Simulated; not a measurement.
Before relaxation, N put at a bridge Pt-Pt site (ScPt, Pm-3m (No. 221), (1 0 0) face):

```xyz
7
Lattice="3.3034 0.0000 0.0000 0.0000 3.3034 0.0000 0.0000 0.0000 27.2585" Properties=species:S:1:pos:R:3 pbc="T T T"
Sc    1.6517    1.6517    8.5000
Pt    0.0000    0.0000   10.1517
Sc    1.6517    1.6517   11.8034
Pt    0.0000    0.0000   13.3642
Sc    1.6517    1.6517   15.1425
Pt    0.0000    0.0000   16.4744
N     0.0000    1.6517   17.7344
```

All numbers below come from DFT PBE, scalar-relativistic, plane waves, PAW. Plane waves to 420 eV, a k mesh through Γ of 9×9×1 on the computed 7-atom cell and Gaussian smearing (0.10 eV); no spin polarisation. A dipole correction removes the field between periodic images along c.

Atoms 1, 2, 3 (counted from 1) are held. The cell is fixed. Force threshold 0.03 eV/Å.

```json
{"step": "1", "E − E_final (eV)": "1.000", "largest force (eV/Å)": "3.080"}
{"step": "2", "E − E_final (eV)": "0.392", "largest force (eV/Å)": "2.576"}
{"step": "3", "E − E_final (eV)": "0.102", "largest force (eV/Å)": "1.569"}
{"step": "4", "E − E_final (eV)": "0.009", "largest force (eV/Å)": "0.395"}
{"step": "5", "E − E_final (eV)": "0.002", "largest force (eV/Å)": "0.222"}
{"step": "6", "E − E_final (eV)": "0.000", "largest force (eV/Å)": "0.072"}
{"step": "7", "E − E_final (eV)": "0.000", "largest force (eV/Å)": "0.003"}
```

Problem. What is the final structure?

Solution.
```
CELL_PARAMETERS angstrom
3.30341 0.00000 0.00000
0.00000 3.30341 0.00000
0.00000 0.00000 27.25853
ATOMIC_POSITIONS crystal
Sc 0.50000 0.50000 0.31183
Pt 0.00000 0.00000 0.37242
Sc 0.50000 0.50000 0.43302
Pt 0.00000 0.00000 0.49258
Sc 0.50000 0.50000 0.55371
Pt 0.00000 0.00000 0.61403
N 0.00000 0.50000 0.64266
```

The end is the local minimum or symmetric point that this start leads to.

Spin–orbit coupling is left out, which can shift energies with elements as heavy as these.

Wall-clock times: PBE cell relaxation (2 atoms), 32 s on one thread of Intel Xeon Platinum 8375C (Ice Lake); PBE relaxation (2 runs, 6 to 7 atoms), 1.8 to 4.9 min each on one thread (processor not recorded). This isn't a like-for-like benchmark. Some hosts were shared, so the times are rough. The program was a development build.
